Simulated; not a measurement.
An input:

Input:
```yaml
crystal:
  lattice:
    - [5.7237634862, 0.0, 0.0]
    - [0.0, 5.7237634862, 0.0]
    - [0.0, 0.0, 5.7237634862]
  atoms:
    - { symbol: Mg, position: [0.0, 0.0, 0.0] }
    - { symbol: Mg, position: [0.5, 0.5, 0.5] }
    - { symbol: Mg, position: [0.25, 0.0, 0.5] }
    - { symbol: Mg, position: [0.75, 0.0, 0.5] }
    - { symbol: Mg, position: [0.5, 0.25, 0.0] }
    - { symbol: Mg, position: [0.5, 0.75, 0.0] }
    - { symbol: Mg, position: [0.0, 0.5, 0.25] }
    - { symbol: Mg, position: [0.0, 0.5, 0.75] }
kpoints:
  mp_grid: { grid: [7, 7, 7] }
basis: { xc_grid: 2 }
hamiltonian:
  xc: pbe
  pseudopotentials: { paw: { folder: ./paw }, kind: paw }
scf:
  occupations: { method: gaussian, width: 0.1 }
relax:
  f_tol: 0.01
  max_steps: 60
  cell: { stress_tol: 0.008 }
output: { eigenvalues: true }
```

How many symmetry operations and irreducible k-points will the run report?

48 operations, 20 of 343 k-points.

With a cutoff of 420 eV, how many plane waves at Γ?

3743.

It took very roughly 26 core-seconds on shared server cores.

Space group Pm-3n (A15 (β-W type)). The start of the workflow was typed in or built on a structure type; neither database checked (COD, Materials Project) lists it. It is not the phase usual at ambient conditions (space group No. 194). The cell was relaxed with PBE under the symmetry of its start; whether a distortion lowers the energy is not shown.

Potentials: the earlier of the program's two PAW sets.

The program is a plane-wave DFT code.
